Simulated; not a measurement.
TiB$_{2}$ in space group P6/mmm (No. 191; Ti on 1a, B on 2d), a = b = 3.0318 Å, c = 3.2247 Å, α = β = 90.00°, γ = 120.00°.

This is the PBE-relaxed structure.

**Question.** All from DFT-PBE with PAW potentials, unless another level is named. Predict the electronic character.

**Answer.** metallic (no gap).

**Question.** Give the formation energy from the elements (no fitted shifts).

**Answer.** -1.06 eV/atom.

**Question.** What about the density of states at the Fermi level?

**Answer.** 0.12 states/eV per atom (mean over ±0.08 eV).

The PBE relaxation kept the symmetry of its start; phonons on a q-mesh show no instability. The run is not spin-polarised. The references are the lowest solids computed at this level, not always the standard phases.

Potentials: the later of the program's two PAW sets.
